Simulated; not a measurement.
Input:

Starting cell, ZnGeP$_{2}$ (chalcopyrite):

```
CELL_PARAMETERS angstrom
     -2.74995     2.74995     5.42220
      2.74995    -2.74995     5.42220
      2.74995     2.74995    -5.42220
ATOMIC_POSITIONS crystal
  Zn 0.75000 0.25000 0.50000
  Zn 0.00000 0.00000 0.00000
  Ge 0.25000 0.75000 0.50000
  Ge 0.50000 0.50000 0.00000
  P  0.12838 0.12500 0.50338
  P  0.62162 0.62500 0.49662
  P  0.37500 0.87162 0.99662
  P  0.87500 0.37838 0.00338
```

The atoms are displaced by Q × the pattern below (from a DFPT mode at Γ, largest move 1; Q in Å), at fixed cell.

```
atom       x       y       z
----  ------  ------  ------
Zn1    0.000   0.000   0.203
Zn2    0.000   0.000  -0.203
Ge3    0.000   0.000  -0.321
Ge4    0.000   0.000   0.321
P5     0.000  -1.000   0.000
P6     0.000   1.000   0.000
P7    -1.000   0.000   0.000
P8     1.000   0.000   0.000
```

Computed with PBE (plane waves to 420 eV, PAW, scalar-relativistic). k mesh 9×9×9 (Γ-centred), Fermi-Dirac smearing 0.05 eV. E stands for the smeared free energy. Relaxed ZnGeP2 has the space group of a phase filed in the COD or a table of measured cells, and wasn't matched to it further. ZnGeP2 was relaxed with its symmetry unable to fall. The zero of ΔE is the undisplaced structure.

The scan covers Q from -0.100 to 0.100 Å in 13 points.

Task: Is the energy the same for equal positive and negative displacements?

Result: Even: the same for both signs.

Task: Which space group does the distorted structure have?

Result: I2_12_12_1 (No. 24), lowered from I-42d.

Task: What is the energy change at Q = 0.100 Å?

Result: 351 meV/cell.

Task: What harmonic wavenumber does the curvature at Q = 0 give?

Result: 364 cm⁻¹.

(For displaced atoms, the force is minus the slope of the energy, and its curvature is a force constant, which sets phonon frequencies.)
